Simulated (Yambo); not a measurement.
Optical response of LiAlH4

```xyz
12
Lattice="3.2003 -5.2133 0.0000 3.2003 5.2133 0.0000 -3.1420 0.0000 3.2474" Properties=species:S:1:pos:R:3 pbc="T T T"
H      1.0820    -3.0510     1.0561
H      2.1766     3.0510     2.1914
H      3.7476    -3.0510     0.5677
H     -0.4890     3.0510     2.6798
H      4.2049    -0.4691     0.5911
H     -0.9463     0.4691     2.6563
H      0.6247    -0.4691     1.0326
H      2.6339     0.4691     2.2148
Li     0.8438     1.4456     2.4356
Li     2.4148    -1.4456     0.8119
Al     0.8438    -3.9256     2.4356
Al     2.4148     3.9256     0.8119
```

Yambo, RPA with local fields on PBEsol bands; 4×4×6 mesh, 73 bands, 3 Ry local-field block, 0.2 eV broadening; field along x.

```tsv
E (eV)	Im ε	Re ε	Im ε, independent particles
0.0	0.00	3.92	0.00
0.5	0.01	3.93	0.02
1.0	0.03	3.99	0.04
1.5	0.05	4.08	0.06
2.0	0.07	4.22	0.09
2.5	0.10	4.42	0.13
3.0	0.15	4.72	0.19
3.5	0.25	5.19	0.32
4.0	0.52	6.01	0.67
4.5	1.74	7.26	2.31
5.0	4.13	6.19	5.36
5.5	4.50	5.86	6.18
6.0	5.78	4.88	8.15
6.5	7.47	3.51	9.98
7.0	6.77	0.91	7.94
7.5	5.95	-0.10	6.52
8.0	5.00	-1.47	4.74
8.5	3.69	-1.22	3.58
9.0	2.71	-1.28	2.47
9.5	2.11	-0.73	2.09
10.0	2.18	-0.80	1.94
10.5	1.74	-0.77	1.46
11.0	1.46	-0.41	1.35
11.5	1.43	-0.66	1.09
12.0	1.12	-0.47	0.94
12.5	0.99	-0.42	0.75
13.0	0.86	-0.27	0.67
13.5	0.77	-0.27	0.53
14.0	0.64	-0.22	0.43
14.5	0.55	-0.12	0.38
15.0	0.45	-0.06	0.30
15.5	0.39	0.05	0.27
16.0	0.34	0.07	0.23
16.5	0.30	0.17	0.21
17.0	0.27	0.23	0.20
17.5	0.24	0.26	0.17
18.0	0.21	0.33	0.16
18.5	0.20	0.37	0.16
19.0	0.19	0.41	0.16
19.5	0.17	0.41	0.12
20.0	0.13	0.47	0.11
```

Peak heights and small wiggles depend on the k mesh. Convergence of the RPA response with its 4×4×6 mesh was not tested. No excitonic effects at this level.

Geometry of the Materials Project entry, not relaxed at this level.

The structure is a Materials Project entry; no match was found in the copy of COD used, and its stability was not checked.
